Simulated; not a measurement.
Task: InPt3 (Cu3Au type, Pm-3m) is relaxed with DFT-r²SCAN with PAW potentials. What lattice parameters of the conventional cell result?

Result: a = 4.014 Å.

The first step of the workflow began from a Materials Project structure, measured or hypothetical; the Crystallography Open Database files this formula in space group No. 221, but the cells were not matched. Its standing as an ambient phase is unchecked. The cell was relaxed with r²SCAN under the symmetry of its start; its stability against distortions is not shown here. The run is not spin-polarised. Spin–orbit coupling is left out wherever it is not named.

Potentials: the later of the program's two PAW sets.
